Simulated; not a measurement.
Relaxed-ion elastic tensor of ScAl3N4 in space group P-6m2 (No. 187; Pearson symbol hP8) in GPa (Voigt order), DFT-PBEsol with PAW potentials; density 3.53 g/cm³, 10.69 Å³ per atom.

```
 287   179   126   0.0   0.0   0.0
 179   287   126   0.0   0.0   0.0
 126   126   334   0.0   0.0   0.0
 0.0   0.0   0.0   177   0.0   0.0
 0.0   0.0   0.0   0.0   177   0.0
 0.0   0.0   0.0   0.0   0.0  54.0
```

Question: Is the crystal mechanically stable?

Answer: Yes: the smallest eigenvalue of C is 54.0 GPa.

Question: Work out the Voigt, Reuss and Hill averages.

Answer: K_V = 197, K_R = 197, K_H = 197; G_V = 113, G_R = 86.5, G_H = 99.9 GPa.

Question: Give Young's modulus, Poisson's ratio, Pugh's ratio and the universal anisotropy index.

Answer: E = 9KG/(3K + G) = 256 GPa; ν = 0.28; K/G = 1.97 (ductile by the Pugh limit of 1.75); A_U = 5G_V/G_R + K_V/K_R − 6 = 1.56.

Question: Estimate the sound speeds and the Debye temperature.

Answer: v_l = √((K + 4G/3)/ρ) = 9660 m/s, v_t = √(G/ρ) = 5320 m/s, mean 5930 m/s; Θ = (h/k)(3n/4πV)^(1/3) v_m = 801 K.

Question: Solve the Christoffel equation for the three sound speeds along x, y, z.

Answer: Eigenvalues of C_ijkl n_j n_l equal ρv² (piezoelectric stiffening left out). In km/s, slowest first: x 3.91, 7.07, 9.01; y 3.91, 7.07, 9.01; z 7.07, 7.07, 9.73.

Question: How much does each axis shrink under pressure?

Answer: Linear compressibilities β_i = Σ_j S_ij (j = 1 to 3): x 1.7, y 1.7, z 1.7 per TPa.

The start of the workflow was typed in or built on a structure type; neither database checked (COD, Materials Project) lists it. Whether it is the stable phase at ambient conditions was not checked. Symmetry was held in the PBEsol relaxation; its stability against distortions is not shown here. The run is not spin-polarised.

Potentials: the earlier of the program's two PAW sets. The files were generated under PBE; for other functionals the program regenerates the frozen cores, and for LDA and PBEsol the local potential too.
